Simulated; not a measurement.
# LaP5 and its competing phases

The calculation used an electronic-structure code, DFT PBE, scalar-relativistic, plane waves, PAW. All cells share a 420 eV cutoff and Γ-centred k meshes spaced about 0.3 Å⁻¹ or finer (0.25 for metals, 2π included). No spin polarisation.

The zero of energy is the elements' standard structures at the same level; no fitted shifts are applied. The references include black phosphorus.

These are static total energies at zero pressure. The reference form of P is held partly by dispersion forces, which this level lacks.

The competitors are the elements and 4 reference phases of this chemical system (from databases or known types: LaP, LaP2, LaP5, LaP7), relaxed at the same level; other known phases may be missing.

The candidate was reached from: Ca5Mg type (Cm).

```
La P
1.0
     5.62296   -1.72336    0.00000
     5.62296    1.72336    0.00000
    -3.35520    0.00000    5.86211
La P
1 5
Direct
  0.65070 0.65070 0.73072
  0.00638 0.00638 0.94639
  0.36745 0.36745 0.67530
  0.88701 0.88701 0.42407
  0.56505 0.56505 0.21905
  0.35675 0.35675 0.17115
```

**Question.** Where does it stand against these competitors?

**Answer.** Not the lowest form: another structure of the same formula lies lower. Its formation energy is -0.335 eV/atom. The lowest competing phase at this composition is this:

```tsv
phase	space group	source	share of atoms	ΔE_f (eV/atom)
LaP5	P2_1/m (No. 11)	Materials Project	1.0000	-0.601
```

The candidate lies 0.27 eV/atom above this phase. The candidate matches no cell in the subsets of the Crystallography Open Database and the Materials Project at hand. A phase this far over the hull is unlikely to be made. It holds P–P nets (shortest 2.20 Å).
